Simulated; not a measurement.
Formation energy of antiNiAs-structured RaSe

Method: PBEsol, scalar-relativistic; no spin polarisation; PAW, 600 eV, 6×6×4 k-mesh, Gaussian smearing of 0.05 eV. The datasets are the program's generated set soft_2.

This is a trial structure: the heavier alkaline earths' oxides and chalcogenides take the rock-salt structure.

The structure is hexagonal, space group P6_3/mmc (No. 194). Conventional cell: a = 4.622 Å, b = 4.622 Å, c = 8.154 Å, α = 90.00°, β = 90.00°, γ = 120.00°. Around Ra (site symmetry -6m2) lie 6 Se at 3.36 Å. Around Se (site symmetry -3m) lie 6 Ra at 3.36 Å. (Neighbours are counted to 15 % beyond the shortest distance.)

The elements were computed in their standard states with the same datasets, cutoff and functional (metals past bismuth relaxed, though not below 94.5 % of their measured volumes, the rest of the way estimated from pressure and bulk modulus). Total energies depend on the potentials used, so only differences within one code and one set of settings carry meaning.

Energy of the relaxed cell (4 atoms, smearing extrapolated to zero): -41226.660 eV. Elements, in eV/atom: Ra -15185.392, Se -5424.208.

What is the formation energy?

[-41226.660 − (2 × -15185.392 + 2 × -5424.208)] / 4 = -1.87 eV/atom, or -180 kJ per mole of atoms.

The value is for 0 K, without zero-point energy. Uncorrected semilocal values for oxides, chalcogenides and halides often miss by tenths of an eV an atom. A negative value shows stability against the elements alone, not against other compounds or structures.

Formal charges Ra²⁺, Se²⁻ balance and leave closed shells on every ion, so a band insulator is expected, and the gap is 1.66 eV.

Semilocal functionals underestimate band gaps, commonly by a third or more. No spin–orbit coupling, a notable omission for heavy elements.

Wall-clock times with 4 atoms in the input, where recorded: PBEsol fixed-volume relaxation (4 runs), 8.7 to 13 s each; PBEsol single point, 25 s. They ran on 4 threads of Arm Neoverse V2. Launch command: `dft run input.yaml --threads 4 --pin off --max-ram 4096MiB --backend cpu --events-out ev --progress --plain --runs-dir out`. Each time covers all that its run computed. The hosts were shared, so the times are rough. The program was a development build.
